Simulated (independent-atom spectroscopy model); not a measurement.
# Data sheet for SiO₂ from an independent-atom model

Density 2.2 g/cm³ (nominal value); formula mass 60.1 g/mol; mass fractions Si 46.7 %, O 53.3 %.

**Photoelectron survey.** Peak areas are calculated for a homogeneous solid (computed cross sections, dipole angular factors, TPP-2M paths, tabulated binding energies of the elements, no chemical shifts). The TPP-2M gap parameter is 9 eV. Listed are full shells bound by more than 14 eV, with kinetic energy above 150 eV and area above 1 % of the strongest (a doublet is listed only if both partners pass the cuts on binding and kinetic energy, and then whole if its stronger partner passes 1 %); Auger lines and the 2s levels of N, O and F are left out, and shallow levels are bands in real solids.

Conditions: photon energy 1486.7 eV, 45° between source and analyser.

Peaks as binding energy (eV) (assignment, relative intensity): 99.2 (Si 2p3/2, 14.3), 99.8 (Si 2p1/2, 7.3), 149.7 (Si 2s, 21.3), 532.0 (O 1s, 100.0).

**Photon attenuation.** Calculated by the mixture rule from the Elam, Ravel and Sieber tables (narrow beam).

```
hν (keV)  μ/ρ (cm²/g)  half-value layer (mm)  photo (%)  coherent (%)  incoherent (%)
   8.048        35.81                 0.0880       98.1           1.6             0.3
   17.48        3.734                  0.844       90.9           5.3             3.8
    17.8        3.545                  0.889       90.5           5.4             4.1
   59.54       0.2537                   12.4       28.0          10.6            61.4
      80       0.1935                   16.3       14.2           8.1            77.7
    96.4       0.1718                   18.3        8.7           6.5            84.8
     100       0.1684                   18.7        7.9           6.2            85.9
     265       0.1128                   27.9        0.5           1.4            98.1
     356       0.1005                   31.3        0.3           0.9            98.9
   661.7      0.07727                   40.8        0.1           0.3            99.6
```

**X-ray fluorescence.** Simulated primary fluorescence of a thick homogeneous sample (Sherman equation, xraylib cascade cross sections); no secondary enhancement or detector response. Only a fixed set of main lines is modelled (Kα, Kβ; from Sc Lℓ, Lη, Lα, Lβ1-4,6,15, Lγ1-3; from Gd Mα and Mβ, which are rough), and Siegbahn partners within 80 eV are merged at their weighted mean. Lines under 1 keV or 0.3 % are left out.

Conditions: 20.216 keV photons, incidence 60°, take-off 40° from the surface.

```
energy (keV)  assignment  relative intensity  depth (μm)
       1.740    Si Kα1,2               100.0         4.1
       1.836    Si Kβ1,3                 3.2         4.7
```

The depth is the 1/e sampling depth of each line in this geometry.

**X-ray optical constants.** Calculated from Henke scattering factors for independent atoms, n = 1 − δ + iβ; rough below about 100 eV and near edges. The attenuation length counts photoabsorption alone, and no critical angle is given where β exceeds 0.3 δ.

| hν (eV) | δ | β | attenuation length (μm) | critical angle (°) |
| --- | --- | --- | --- | --- |
| 282 | 4.660e-03 | 1.546e-03 | 0.226 | – |
| 392.4 | 2.455e-03 | 5.392e-04 | 0.466 | 4.01 |
| 569 | 1.066e-03 | 5.155e-04 | 0.336 | – |
| 676.8 | 9.099e-04 | 2.803e-04 | 0.520 | – |
| 955 | 4.896e-04 | 8.259e-05 | 1.25 | 1.79 |
| 1253.6 | 2.834e-04 | 3.029e-05 | 2.60 | 1.36 |
| 1486.7 | 1.985e-04 | 1.612e-05 | 4.12 | 1.14 |
| 2660 | 6.542e-05 | 6.494e-06 | 5.71 | 0.655 |
| 4510.8 | 2.291e-05 | 8.849e-07 | 24.7 | 0.388 |
| 5414.7 | 1.585e-05 | 4.362e-07 | 41.8 | 0.323 |

The total electron density is 0.661 per Å³.

**X-ray fluorescence.** Calculated with the Sherman equation for a thick sample under monochromatic light: primary fluorescence only, ideal detector. Only a fixed set of main lines is modelled (Kα, Kβ; from Sc Lℓ, Lη, Lα, Lβ1-4,6,15, Lγ1-3; from Gd Mα and Mβ, which are rough), and Siegbahn partners within 80 eV are merged at their weighted mean. Lines under 1 keV or 0.3 % are left out.

Conditions: 20.216 keV photons, incidence 45°, take-off 45° from the surface.

| energy (keV) | assignment | relative intensity | depth (μm) |
| --- | --- | --- | --- |
| 1.740 | Si Kα1,2 | 100.0 | 4.5 |
| 1.836 | Si Kβ1,3 | 3.2 | 5.2 |

The depth is the 1/e sampling depth of each line in this geometry.

**Photon attenuation.** Mixture-rule values, computed from tabulated elemental coefficients (Elam et al. 2002): photoabsorption, coherent and incoherent scattering.

| hν (keV) | μ/ρ (cm²/g) | half-value layer (mm) | photo (%) | coherent (%) | incoherent (%) |
| --- | --- | --- | --- | --- | --- |
| 5 | 140.1 | 0.0225 | 99.3 | 0.6 | 0.1 |
| 7.83 | 38.78 | 0.0813 | 98.2 | 1.5 | 0.3 |
| 8.048 | 35.81 | 0.0880 | 98.1 | 1.6 | 0.3 |
| 10 | 19.01 | 0.166 | 97.1 | 2.2 | 0.6 |
| 20 | 2.547 | 1.24 | 87.8 | 6.4 | 5.8 |
| 30.5 | 0.8387 | 3.76 | 71.3 | 10.1 | 18.6 |
| 33.2 | 0.6881 | 4.58 | 66.5 | 10.7 | 22.8 |
| 50 | 0.3186 | 9.89 | 39.0 | 11.5 | 49.5 |
| 80 | 0.1935 | 16.3 | 14.2 | 8.1 | 77.7 |
| 356 | 0.1005 | 31.3 | 0.3 | 0.9 | 98.9 |

**Photoelectron survey.** Simulated survey. Each area is atoms × Dirac-Hartree-Slater cross section × dipole angular factor (unpolarised light) × TPP-2M mean free path, with flat transmission and tabulated elemental binding energies, so there are no chemical shifts. The TPP-2M gap parameter is 9 eV. Listed are full shells bound by more than 14 eV, with kinetic energy above 150 eV and area above 1 % of the strongest (a doublet is listed only if both partners pass the cuts on binding and kinetic energy, and then whole if its stronger partner passes 1 %); Auger lines and the 2s levels of N, O and F are left out, and shallow levels are bands in real solids.

Conditions: photon energy 1486.7 eV, 54.7° between source and analyser.

```
binding energy (eV)  assignment  relative intensity
               99.2    Si 2p3/2                12.3
               99.8    Si 2p1/2                 6.3
              149.7       Si 2s                21.3
              532.0        O 1s               100.0
```

**Core-loss edges.** Calculated core-loss signals from Born partial cross sections, each subshell integrated from its own tabulated edge; fine structure, white lines and giant resonances are missing. Listed are K, p, d and f edges from 35 to 3200 eV; where a pair is split by more than 0.35 of the window only the lower edge is given, and overlap of windows is ignored.

Conditions: 300 keV beam, collection semi-angle 20 mrad, window 200 eV.

```tsv
edge (eV)	assignment	relative intensity	cross section (b)
99	Si L2,3	100.0	103000
532	O K	5.0	2550
1839	Si K	0.17	179
```
